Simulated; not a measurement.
According to PBEsol in a plane-wave PAW code, Mn in the fcc (Cu type) structure (Fm-3m) relaxes to a = 3.460 Å. Mn has 12 nearest neighbours from 2.45 Å (cuboctahedral).

Electronic character: metallic (no gap). The magnetic state found is non-magnetic (starting moments vanished).

An equation-of-state fit gives a bulk modulus of 309 GPa. The relaxed-ion elastic constants in GPa are C11 = 425, C12 = 252, C44 = 191. The elastic constants imply a Debye temperature near 607 K.

This is a known high-temperature phase of the composition, computed here at zero pressure and temperature. The cell was relaxed with PBEsol under the symmetry of its start; its stability against distortions is not shown here. The workflow began spin-polarised and lost its moments. As this level gives no gap, shear constants depend on the k-mesh and smearing (Fermi–Dirac, 0.1 eV here). On the denser mesh and wider smearing of the elastic run this cell carries a stress of 0.4 GPa.

Potentials: the later of the program's two PAW sets.
